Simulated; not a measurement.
## Profile along the V–O line in VO2 (rutile)

VO2 (rutile)

```xyz
6
Lattice="4.5414 0.0000 0.0000 0.0000 4.5414 0.0000 0.0000 0.0000 2.8318" Properties=species:S:1:pos:R:3 pbc="T T T"
V      0.0000     0.0000     0.0000
V      2.2707     2.2707     1.4159
O      1.3639     1.3639     0.0000
O      3.6346     0.9067     1.4159
O      0.9067     3.6346     1.4159
O      3.1774     3.1774     0.0000
```

Fields along a shortest V–O line of a (-1 1 0) plane (1.91 Å), from V to O, interpolated on the slice's grid (step about 0.2 Å). The numbers are results of r2SCAN (plane waves to 500 eV, PAW, scalar-relativistic), not measurements. k mesh 10×10×16. Inside the PAW spheres the values are not all-electron values, and peaks at nuclei hang on which shells count as valence. Relaxed VO2 ends ferromagnetic. The PAW data are the program's earlier set. This is a high-temperature form of VO2. VO2 is run spin-polarised and with no Hubbard U. VO2 was relaxed with its symmetry unable to fall. The magnetic order is the one the run started from; other orders were not tried.

| distance from V (Å) | valence electron density (e/Å³) | spin density, up minus down (e/Å³) | electron localisation function | ELF of the up spins | ELF of the down spins |
|---|---|---|---|---|---|
| 0.00 | 16.82 | 1.48 | x | x | x |
| 0.10 | 16.18 | 1.40 | x | x | x |
| 0.19 | 14.40 | 1.19 | x | x | x |
| 0.29 | 11.83 | 0.91 | x | x | x |
| 0.38 | 8.98 | 0.61 | x | x | x |
| 0.48 | 6.31 | 0.34 | 0.68 | 0.59 | 0.76 |
| 0.57 | 4.08 | 0.14 | 0.58 | 0.48 | 0.69 |
| 0.67 | 2.39 | 0.03 | 0.43 | 0.35 | 0.53 |
| 0.76 | 1.36 | 0.00 | 0.27 | 0.22 | 0.34 |
| 0.86 | 0.88 | 0.00 | 0.18 | 0.16 | 0.22 |
| 0.95 | 0.77 | 0.01 | 0.22 | 0.21 | 0.24 |
| 1.05 | 0.87 | 0.01 | 0.42 | 0.40 | 0.44 |
| 1.15 | 1.13 | 0.00 | 0.66 | 0.64 | 0.67 |
| 1.24 | 1.59 | -0.01 | 0.79 | 0.79 | 0.80 |
| 1.34 | 2.33 | -0.02 | 0.81 | 0.81 | 0.81 |
| 1.43 | 3.40 | -0.04 | 0.79 | 0.79 | 0.78 |
| 1.53 | 4.75 | -0.06 | x | x | x |
| 1.62 | 6.20 | -0.10 | x | x | x |
| 1.72 | 7.47 | -0.13 | x | x | x |
| 1.81 | 8.35 | -0.16 | x | x | x |
| 1.91 | 8.44 | -0.16 | x | x | x |

x: too close to a nucleus for the ELF to mean much.

Density on the V–O line (1.91 Å) at its midpoint: 0.77 e/Å³. ELF at that point: 0.2.
